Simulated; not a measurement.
Q: Each is relaxed and computed with DFT-r²SCAN with PAW potentials. Which is the only metal?
(A) KLaGeS4, P2_1 (Pearson symbol mP14)
(B) GeTePt, P2_13 (Ge on 4a, Te on 4a, Pt on 4a)
(C) LaNiGe3, I4mm (La on 2a, Ni on 2a, Ge on 4b, Ge on 2a)
(D) TiNi4GeO8, F-43m (Pearson symbol cF56)

A: C, LaNiGe3, I4mm (La on 2a, Ni on 2a, Ge on 4b, Ge on 2a). LaNiGe3: metal; TiNi4GeO8: gap 2.07 eV (indirect); KLaGeS4: gap 2.84 eV (indirect); GeTePt: gap 0.37 eV (indirect). Spin orders computed, not proven ground states: TiNi4GeO8, F-43m (Pearson symbol cF56) ferromagnetic. Standing as an ambient phase not checked: LaNiGe3, I4mm (La on 2a, Ni on 2a, Ge on 4b, Ge on 2a); TiNi4GeO8, F-43m (Pearson symbol cF56); KLaGeS4, P2_1 (Pearson symbol mP14); GeTePt, P2_13 (Ge on 4a, Te on 4a, Pt on 4a). Perhaps ordered models of mixed-site phases: TiNi4GeO8, F-43m (Pearson symbol cF56). All cells were relaxed under the symmetry of their starts (and spin orders); stability against distortions was not tested throughout. Rows with no word on spin ran without spin polarisation. No Hubbard U is applied. Spin–orbit coupling is left out wherever it is not named.

Potentials: the later of the program's two PAW sets.
